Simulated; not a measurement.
Given:

Ru$_{2}$C:
```
Ru2C
1.0
    2.77003     0.00000     0.00000
   -1.38501     2.39892     0.00000
    0.00000     0.00000     4.96495
C Ru
1 2
Cartesian
  0.00000   0.00000   0.00000
  0.00000   1.59928   1.32217
  1.38501   0.79964   3.64278
```

This is the PBEsol-relaxed structure.

Question: All from PBEsol in a plane-wave PAW code, unless another level is named. Predict the electronic character.

Answer: metallic (no gap).

Question: Predict the density of states at the Fermi level.

Answer: 0.94 states/eV per atom (mean over ±0.08 eV).

Question: Next, the formation energy from the elements (no fitted shifts)?

Answer: 0.46 eV/atom.

Question: Next, the gap with spin–orbit coupling?

Answer: none (metallic).

Space group P-3m1. A made-up cell: these elements were put on the sites of a structure type; neither database checked (COD, Materials Project) lists it. Its standing as an ambient phase is unchecked. The cell was relaxed with PBEsol under the symmetry of its start; of distortions, only those at the zone centre were tested. No spin polarisation was allowed. The references are the lowest solids computed at this level, not always the standard phases. Scalar-relativistic: spin–orbit coupling is off unless named, which matters more the heavier the elements.

Potentials: the earlier of the program's two PAW sets. The files were generated under PBE; for other functionals the program regenerates the frozen cores, and for LDA and PBEsol the local potential too.
